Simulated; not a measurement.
SrTiO$_{2}$F:
```cif
data_FO2SrTi
_chemical_formula_sum 'Sr1 Ti1 O2 F1'
_space_group_name_H-M_alt 'P4/mmm'
_space_group_IT_number 123
_space_group_name_Hall '-P 4 2'
_cell_length_a 3.94404
_cell_length_b 3.94404
_cell_length_c 3.97456
_cell_angle_alpha 90.000
_cell_angle_beta 90.000
_cell_angle_gamma 90.000
loop_
_atom_site_label
_atom_site_type_symbol
_atom_site_symmetry_multiplicity
_atom_site_Wyckoff_symbol
_atom_site_fract_x
_atom_site_fract_y
_atom_site_fract_z
_atom_site_occupancy
Sr1 Sr 1 a 0.00000 0.00000 0.00000 1
Ti1 Ti 1 d 0.50000 0.50000 0.50000 1
O1 O 2 e 0.00000 0.50000 0.50000 1
F1 F 1 c 0.50000 0.50000 0.00000 1
```
The run is spin-polarised, in the one order tried: ferromagnetic.

Relaxed at zero pressure with plane-wave PAW PBEsol.

### Question
The volume is raised by 9 % and shape and atoms relax at that volume. What pressure results, and how do the axes share the change?

### Answer
-9.3 GPa; a 2.4 %, b 2.4 %, c 4.0 %; the energy rises by 33 meV/atom.

### Question
Give the new structure.

### Answer

Space group P4/mmm (No. 123); a = 4.0375 Å, b = 4.0375 Å, c = 4.1341 Å, α = 90.00°, β = 90.00°, γ = 90.00°

| atom | site | symmetry | x | y | z |
|---|---|---|---|---|---|
| Sr | 1a | 4/mmm | 0.0000 | 0.0000 | 0.0000 |
| Ti | 1d | 4/mmm | 0.5000 | 0.5000 | 0.5000 |
| O | 2e | mmm. | 0.0000 | 0.5000 | 0.5000 |
| F | 1c | 4/mmm | 0.5000 | 0.5000 | 0.0000 |

The phase is kept; no other phase was compared at this pressure.

The start of the workflow was typed in or built on a structure type; neither database checked (COD, Materials Project) lists it. Whether it is the stable phase at ambient conditions was not checked. The PBEsol relaxation kept the symmetry of its start; its stability against distortions is not shown here. The final state is ferromagnetic, the only order run, not a proven ground state. The cell computed holds one magnetic atom, so no antiferromagnetic order was within reach. No Hubbard U is applied.

Potentials: the earlier of the program's two PAW sets. The files were generated under PBE; for other functionals the program regenerates the frozen cores, and for LDA and PBEsol the local potential too.
